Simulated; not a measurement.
GaSe:
```
CELL_PARAMETERS angstrom
      1.85732     1.07232     7.81687
     -1.85732     1.07232     7.81687
      0.00000    -2.14465     7.81687
ATOMIC_POSITIONS crystal
  Ga 0.05144 0.05144 0.05144
  Ga 0.94893 0.94893 0.94893
  Se 0.76755 0.76755 0.76755
  Se 0.56606 0.56606 0.56606
```

Relaxed with LDA. Special points in fractions of this cell's reciprocal vectors: Γ (0.000, 0.000, 0.000); T (0.500, 0.500, 0.500); H2 (0.821, 0.179, 0.500); H0 (0.500, -0.179, 0.179); L (0.500, 0.000, 0.000); S0 (0.340, -0.340, 0.000); S2 (0.660, 0.000, 0.340); F (0.500, 0.000, 0.500).

Task: List the band energies nearest the valence-band maximum at these points for DFT-LDA with spin–orbit coupling with PAW potentials.

Result: In eV from the valence-band maximum; about four levels below and three above (degenerate sets whole), none deeper than 8.9 eV; points with the same levels are listed once.

```tsv
k	below	above
Γ	-1.33 -1.33 -1.32 -1.32	1.80 1.80 2.08 2.08
T	-1.18 -1.18 0.00 0.00	0.75 0.75 2.00 2.00
H2	-2.84 -2.74 -2.43 -2.36	1.37 1.39 2.46
L	-2.77 -2.77 -2.19 -2.19	0.91 0.91 1.68 1.68
S0	-2.82 -2.73 -2.38 -2.32	1.41 1.45 2.34
F	-2.57 -2.57 -2.12 -2.12	0.84 0.84 1.69 1.69
```

Space group R3m. The workflow started from a Materials Project entry (that database holds measured and hypothetical structures alike); the Crystallography Open Database copy checked does not list it. GaSe has several polytypes, which stack the same layers differently; this is the rhombohedral (γ) stacking. Symmetry was held in the LDA relaxation; its stability against distortions is not shown here. A crystal of weakly bound layers computed without a dispersion correction: the cell and the soft elastic constants depend strongly on that.

Potentials: the later of the program's two PAW sets.
